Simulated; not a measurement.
Input:

NaNbO3 (cubic perovskite)

```xyz
5
Lattice="3.9443 0.0000 0.0000 0.0000 3.9443 0.0000 0.0000 0.0000 3.9443" Properties=species:S:1:pos:R:3 pbc="T T T"
Na     0.0000     0.0000     0.0000
Nb     1.9721     1.9721     1.9721
O      0.0000     1.9721     1.9721
O      1.9721     1.9721     0.0000
O      1.9721     0.0000     1.9721
```

Equation-of-state scan: isotropic scaling of the cell above, V₀ being its volume. Symmetry pins the atoms to their sites.

Method: PBEsol (plane waves to 420 eV, PAW, scalar-relativistic). k mesh 9×9×9 (Γ-centred), Fermi-Dirac smearing 0.05 eV. Energies are smeared free energies. Stress and pressure are positive under compression. NaNbO3 is run without spin polarisation. NaNbO3 was relaxed with its symmetry unable to fall. This is a high-temperature form of NaNbO3. The zero of ΔE is the relaxed starting cell.

The scan covers V/V₀ from 0.900 to 1.100 in 9 points.

### Question
What is ΔE at V/V₀ = 0.900?

### Answer
89.7 meV/atom.

### Question
What is ΔE at V/V₀ = 1.100?

### Answer
62.5 meV/atom.

### Question
What pressure does the cell carry at V/V₀ = 0.900?

### Answer
25.7 GPa.

(Under strain, the slope of the energy per volume gives the stress and its curvature an elastic modulus.)
